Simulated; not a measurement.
Data:

N:
```
N
1.0
    3.79550     0.00000     0.00000
   -1.89775     3.28700     0.00000
    0.00000     0.00000     7.50291
N
4
Direct
  0.33333   0.66667   0.32345
  0.66667   0.33333   0.67655
  0.66667   0.33333   0.82345
  0.33333   0.66667   0.17655
```

This is the PBE+D3(BJ)-relaxed structure. Tensor components refer to the Cartesian frame of this cell.

Task: All from plane-wave PAW PBE+D3(BJ), unless another level is named. Estimate the band gap.

Result: 7.12 eV (indirect).

Task: Predict the smallest direct gap on the standard path.

Result: 7.22 eV.

Task: And the valence-band maximum?

Result: off the standard path, at k = (-0.094, 0.167, 0.000).

Task: And the conduction-band minimum?

Result: at M (3 equivalent valleys).

Space group P6_3/mmc. The workflow started from a Materials Project entry (that database holds measured and hypothetical structures alike); the Crystallography Open Database copy checked does not list it. It is not the usual solid phase (space group No. 205). The PBE+D3(BJ) relaxation kept the symmetry of its start. At this level the phase is mechanically unstable. The substance is a gas or liquid at ambient conditions.

Potentials: the later of the program's two PAW sets.
